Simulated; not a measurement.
A starting guess for C$_{24}$H$_{12}$O$_{13}$Zn$_{4}$:

```xyz
106
Lattice="0.0000 12.9756 12.9756 12.9756 0.0000 12.9756 12.9756 12.9756 0.0000" Properties=species:S:1:pos:R:3 pbc="T T T"
O      6.4878     6.4878     6.4878
O     19.4634    19.4634    19.4634
Zn     7.6137     7.6137     7.6137
Zn     5.3620     5.3620     7.6137
Zn     5.3620     7.6137     5.3620
Zn     7.6137     5.3620     5.3620
Zn    20.5893    20.5893    18.3376
Zn    18.3376    18.3376    18.3376
Zn    20.5893    18.3376    20.5893
Zn    18.3376    20.5893    20.5893
O      7.2798     5.6958     3.4700
O      5.6958     7.2798     3.4700
O      5.6958     5.6958     9.5056
O      7.2798     7.2798     9.5056
O      3.4700     7.2798     5.6958
O      3.4700     5.6958     7.2798
O      9.5056     5.6958     5.6958
O      9.5056     7.2798     7.2798
O      5.6958     3.4700     7.2798
O      7.2798     3.4700     5.6958
O      5.6958     9.5056     5.6958
O      7.2798     9.5056     7.2798
O     18.6715    20.2554    22.4812
O     20.2554    18.6715    22.4812
O     18.6715    18.6715    16.4456
O     20.2554    20.2554    16.4456
O     20.2554    16.4456    20.2554
O     18.6715    16.4456    18.6715
O     18.6715    22.4812    20.2554
O     20.2554    22.4812    18.6715
O     16.4456    18.6715    18.6715
O     16.4456    20.2554    20.2554
O     22.4812    18.6715    20.2554
O     22.4812    20.2554    18.6715
C      6.4878     6.4878     2.9000
C      6.4878     6.4878    10.0756
C      2.9000     6.4878     6.4878
C     10.0756     6.4878     6.4878
C      6.4878     2.9000     6.4878
C      6.4878    10.0756     6.4878
C     19.4634    19.4634    23.0512
C     19.4634    19.4634    15.8756
C     19.4634    15.8756    19.4634
C     19.4634    23.0512    19.4634
C     15.8756    19.4634    19.4634
C     23.0512    19.4634    19.4634
C      6.4878     6.4878     1.4000
C      6.4878     6.4878    11.5756
C      1.4000     6.4878     6.4878
C     11.5756     6.4878     6.4878
C      6.4878     1.4000     6.4878
C      6.4878    11.5756     6.4878
C     19.4634    19.4634    24.5512
C     19.4634    19.4634    14.3756
C     19.4634    14.3756    19.4634
C     19.4634    24.5512    19.4634
C     14.3756    19.4634    19.4634
C     24.5512    19.4634    19.4634
C      7.3434    18.6078    13.6756
C     18.6078     7.3434    13.6756
C     18.6078    18.6078    12.2756
C      7.3434     7.3434    12.2756
C     13.6756     7.3434    18.6078
C     13.6756    18.6078     7.3434
C     12.2756    18.6078    18.6078
C     12.2756     7.3434     7.3434
C     18.6078    13.6756     7.3434
C      7.3434    13.6756    18.6078
C     18.6078    12.2756    18.6078
C      7.3434    12.2756     7.3434
C     18.6078     7.3434    12.2756
C      7.3434    18.6078    12.2756
C     18.6078    18.6078    13.6756
C      7.3434     7.3434    13.6756
C      7.3434    13.6756     7.3434
C     18.6078    13.6756    18.6078
C     18.6078    12.2756     7.3434
C      7.3434    12.2756    18.6078
C     13.6756    18.6078    18.6078
C     13.6756     7.3434     7.3434
C     12.2756    18.6078     7.3434
C     12.2756     7.3434    18.6078
H      8.0081    17.9431    14.2156
H     17.9431     8.0081    14.2156
H     17.9431    17.9431    11.7356
H      8.0081     8.0081    11.7356
H     14.2156     8.0081    17.9431
H     14.2156    17.9431     8.0081
H     11.7356    17.9431    17.9431
H     11.7356     8.0081     8.0081
H     17.9431    14.2156     8.0081
H      8.0081    14.2156    17.9431
H     17.9431    11.7356    17.9431
H      8.0081    11.7356     8.0081
H     17.9431     8.0081    11.7356
H      8.0081    17.9431    11.7356
H     17.9431    17.9431    14.2156
H      8.0081     8.0081    14.2156
H      8.0081    14.2156     8.0081
H     17.9431    14.2156    17.9431
H     17.9431    11.7356     8.0081
H      8.0081    11.7356    17.9431
H     14.2156    17.9431    17.9431
H     14.2156     8.0081     8.0081
H     11.7356    17.9431     8.0081
H     11.7356     8.0081    17.9431
```

Task: What pressure and largest force component does plane-wave PAW PBE+D3(BJ) find here?

Result: 0.5 GPa and 0.78 eV/Å.

Task: Cell and atoms are relaxed under the start's symmetry. What changes?

Result: The volume grows by 0.9 % and the energy changes by -3 meV/atom; space group Fm-3m. Structure at the end of this first relaxation, on a coarse k-mesh:
```xyz
106
Lattice="0.0000 13.0155 13.0155 13.0155 0.0000 13.0155 13.0155 13.0155 0.0000" Properties=species:S:1:pos:R:3 pbc="T T T"
O      6.5077     6.5077     6.5077
O     19.5232    19.5232    19.5232
Zn     7.6384     7.6384     7.6384
Zn     5.3771     5.3771     7.6384
Zn     5.3771     7.6384     5.3771
Zn     7.6384     5.3771     5.3771
Zn    20.6539    20.6539    18.3926
Zn    18.3926    18.3926    18.3926
Zn    20.6539    18.3926    20.6539
Zn    18.3926    20.6539    20.6539
O      7.3107     5.7048     3.4707
O      5.7048     7.3107     3.4707
O      5.7048     5.7048     9.5448
O      7.3107     7.3107     9.5448
O      3.4707     7.3107     5.7048
O      3.4707     5.7048     7.3107
O      9.5448     5.7048     5.7048
O      9.5448     7.3107     7.3107
O      5.7048     3.4707     7.3107
O      7.3107     3.4707     5.7048
O      5.7048     9.5448     5.7048
O      7.3107     9.5448     7.3107
O     18.7203    20.3262    22.5603
O     20.3262    18.7203    22.5603
O     18.7203    18.7203    16.4862
O     20.3262    20.3262    16.4862
O     20.3262    16.4862    20.3262
O     18.7203    16.4862    18.7203
O     18.7203    22.5603    20.3262
O     20.3262    22.5603    18.7203
O     16.4862    18.7203    18.7203
O     16.4862    20.3262    20.3262
O     22.5603    18.7203    20.3262
O     22.5603    20.3262    18.7203
C      6.5077     6.5077     2.8954
C      6.5077     6.5077    10.1201
C      2.8954     6.5077     6.5077
C     10.1201     6.5077     6.5077
C      6.5077     2.8954     6.5077
C      6.5077    10.1201     6.5077
C     19.5232    19.5232    23.1356
C     19.5232    19.5232    15.9109
C     19.5232    15.9109    19.5232
C     19.5232    23.1356    19.5232
C     15.9109    19.5232    19.5232
C     23.1356    19.5232    19.5232
C      6.5077     6.5077     1.3985
C      6.5077     6.5077    11.6170
C      1.3985     6.5077     6.5077
C     11.6170     6.5077     6.5077
C      6.5077     1.3985     6.5077
C      6.5077    11.6170     6.5077
C     19.5232    19.5232    24.6325
C     19.5232    19.5232    14.4140
C     19.5232    14.4140    19.5232
C     19.5232    24.6325    19.5232
C     14.4140    19.5232    19.5232
C     24.6325    19.5232    19.5232
C      7.3650    18.6660    13.7104
C     18.6660     7.3650    13.7104
C     18.6660    18.6660    12.3206
C      7.3650     7.3650    12.3206
C     13.7104     7.3650    18.6660
C     13.7104    18.6660     7.3650
C     12.3206    18.6660    18.6660
C     12.3206     7.3650     7.3650
C     18.6660    13.7104     7.3650
C      7.3650    13.7104    18.6660
C     18.6660    12.3206    18.6660
C      7.3650    12.3206     7.3650
C     18.6660     7.3650    12.3206
C      7.3650    18.6660    12.3206
C     18.6660    18.6660    13.7104
C      7.3650     7.3650    13.7104
C      7.3650    13.7104     7.3650
C     18.6660    13.7104    18.6660
C     18.6660    12.3206     7.3650
C      7.3650    12.3206    18.6660
C     13.7104    18.6660    18.6660
C     13.7104     7.3650     7.3650
C     12.3206    18.6660     7.3650
C     12.3206     7.3650    18.6660
H      8.0258    18.0052    14.2687
H     18.0052     8.0258    14.2687
H     18.0052    18.0052    11.7623
H      8.0258     8.0258    11.7623
H     14.2687     8.0258    18.0052
H     14.2687    18.0052     8.0258
H     11.7623    18.0052    18.0052
H     11.7623     8.0258     8.0258
H     18.0052    14.2687     8.0258
H      8.0258    14.2687    18.0052
H     18.0052    11.7623    18.0052
H      8.0258    11.7623     8.0258
H     18.0052     8.0258    11.7623
H      8.0258    18.0052    11.7623
H     18.0052    18.0052    14.2687
H      8.0258     8.0258    14.2687
H      8.0258    14.2687     8.0258
H     18.0052    14.2687    18.0052
H     18.0052    11.7623     8.0258
H      8.0258    11.7623    18.0052
H     14.2687    18.0052    18.0052
H     14.2687     8.0258     8.0258
H     11.7623    18.0052     8.0258
H     11.7623     8.0258    18.0052
```

This is the metal–organic framework MOF-5 (IRMOF-1), Zn$_4$O nodes joined by benzene-1,4-dicarboxylate, with empty pores. Whether it is the stable phase at ambient conditions was not checked. The cell was relaxed with PBE+D3(BJ) under the symmetry of its start; whether a distortion lowers the energy is not shown.

Potentials: the later of the program's two PAW sets.
